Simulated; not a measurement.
SrIr2 (cubic Laves (MgCu2 type), Fd-3m), a = b = c = 7.746 Å, α = β = γ = 90.00°; the cell used has 6 atoms.

Relaxed with PBE.

Task: Which orbitals make up the states near the Fermi level in DFT-PBE with PAW potentials?

Result: Within 0.5 eV of the Fermi level: Ir 5d 92 %. Projections are on Löwdin-orthogonalised atomic valence shells; empty p or d shells of many metals are not among them.

Task: Tabulate the density of states.

Result: States/eV per cell of 6 atoms, in 0.25 eV bins, energy from the Fermi level.

```
E (eV)  total  Ir 5d  Ir 6s  Sr 5s
------  -----  -----  -----  -----
-7.85    0.12   0.03   0.06   0.02
-7.60    0.31   0.09   0.16   0.05
-7.35    0.47   0.14   0.24   0.06
-7.10    0.64   0.21   0.34   0.07
-6.85    0.89   0.31   0.47   0.07
-6.60    1.40   0.53   0.75   0.06
-6.35    1.40   0.53   0.77   0.04
-6.10    1.23   0.47   0.69   0.02
-5.85    1.00   0.38   0.57   0.01
-5.60    0.52   0.20   0.30   0.00
-5.35    0.31   0.12   0.17   0.00
-5.10    1.18   0.54   0.59   0.01
-4.85    4.54   2.99   1.36   0.10
-4.60    4.70   3.18   1.22   0.18
-4.35    4.25   3.29   0.65   0.21
-4.10    5.13   4.08   0.62   0.29
-3.85    7.24   5.67   0.84   0.52
-3.60    6.99   5.74   0.72   0.32
-3.35    9.32   8.11   0.60   0.35
-3.10    9.89   8.77   0.40   0.41
-2.85    9.79   8.55   0.61   0.22
-2.60    7.28   6.26   0.57   0.09
-2.35    9.04   7.63   0.79   0.11
-2.10    8.08   6.46   0.82   0.31
-1.85    7.71   6.36   0.61   0.22
-1.60    8.27   6.96   0.58   0.16
-1.35    7.10   5.77   0.62   0.15
-1.10    6.71   5.42   0.63   0.12
-0.85    7.12   5.93   0.60   0.09
-0.60   11.07   9.96   0.46   0.08
-0.35   11.08  10.45   0.22   0.03
-0.10    5.66   5.20   0.21   0.02
0.15     5.60   5.16   0.13   0.01
0.40     2.49   2.07   0.10   0.01
0.65     2.18   1.74   0.07   0.02
0.90     2.40   1.68   0.13   0.12
1.15     4.64   2.42   0.42   0.69
1.40     4.53   2.30   0.34   0.77
1.65     1.72   0.72   0.10   0.31
1.90     1.65   0.57   0.08   0.42
2.15     3.35   0.80   0.22   1.19
2.40     2.74   0.71   0.15   0.66
2.65     1.63   0.48   0.03   0.19
2.90     1.38   0.53   0.04   0.00
3.15     2.10   0.69   0.10   0.01
3.40     3.24   0.90   0.24   0.03
3.65     6.03   1.34   0.64   0.13
3.90     8.22   1.57   1.10   0.25
4.15     9.11   1.22   0.82   0.02
4.40     4.85   0.57   0.37   0.01
4.65     1.54   0.15   0.05   0.01
```

The workflow started from a Materials Project entry (that database holds measured and hypothetical structures alike); the Crystallography Open Database files this formula in space group No. 227, but the cells were not matched. Whether it is the stable phase at ambient conditions was not checked. The PBE relaxation kept the symmetry of its start; its stability against distortions is not shown here. The run is not spin-polarised. Spin–orbit coupling is left out wherever it is not named.

Potentials: the later of the program's two PAW sets.
